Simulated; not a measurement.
**TlBr (CsCl type): frozen-phonon scan**

Starting cell, TlBr (CsCl type):

```xyz
4
Lattice="8.1064 0.0000 0.0000 4.0532 4.0532 0.0000 0.0000 0.0000 4.0532" Properties=species:S:1:pos:R:3 pbc="T T T"
Tl     0.0000     0.0000     0.0000
Tl     4.0532     0.0000     0.0000
Br     2.0266     2.0266     2.0266
Br     6.0798     2.0266     2.0266
```

A phonon eigenvector at M = (0.5, 0.5, 0.0) is frozen into this cell: atom i moves by Q times the vector below, so Q is the largest atomic displacement, in Å. The cell is held. (q is in reciprocal vectors of the primitive cell; the cell shown is doubled to hold the pattern.)

| atom | x | y | z |
|---|---|---|---|
| Br3 | 0.000 | 0.000 | 1.000 |
| Br4 | 0.000 | 0.000 | -1.000 |

Atoms not listed stay in place.

Method: PBE (plane waves to 420 eV, PAW, scalar-relativistic). k mesh 8×8×8 (Γ-centred), Fermi-Dirac smearing 0.05 eV. Energies are smeared free energies. Stress and pressure are positive under compression. Spin-orbit coupling is left out, though Tl is heavy. TlBr was relaxed with its symmetry unable to fall. ΔE is measured from the undisplaced structure.

| Q (Å) | ΔE (meV/cell) | −dE/dQ from forces (eV/Å) | P (GPa) |
|---|---|---|---|
| -0.100 | 1.8 | 0.038 | 0.05 |
| -0.083 | 1.2 | 0.031 | 0.03 |
| -0.067 | 0.8 | 0.024 | 0.02 |
| -0.050 | 0.4 | 0.018 | 0.01 |
| -0.033 | 0.2 | 0.012 | 0.00 |
| -0.017 | 0.0 | 0.006 | -0.01 |
| 0.000 | 0.0 | 0.000 | -0.01 |
| 0.017 | 0.0 | -0.006 | -0.01 |
| 0.033 | 0.2 | -0.012 | 0.00 |
| 0.050 | 0.4 | -0.018 | 0.01 |
| 0.067 | 0.8 | -0.024 | 0.02 |
| 0.083 | 1.2 | -0.031 | 0.03 |
| 0.100 | 1.8 | -0.038 | 0.05 |

Derived quantities:

- Energy at Q = 0.100 Å: 1.8 meV/cell
- Space group of the distorted cell: P4/nmm (No. 129), lowered from Pm-3m
- Symmetry of the curve: even: the same for both signs
- Shape of the curve: a single well with its minimum at or next to zero displacement
- Harmonic wavenumber from the curvature (finite differences): 24 cm⁻¹
- Wavenumber by perturbation theory (DFPT, on another k mesh): 24 cm⁻¹

The 13 points together took roughly 2.6 core-minutes.

(A displaced cell: forces are minus the slopes of the energy, force constants its curvatures, and phonons follow from these.)
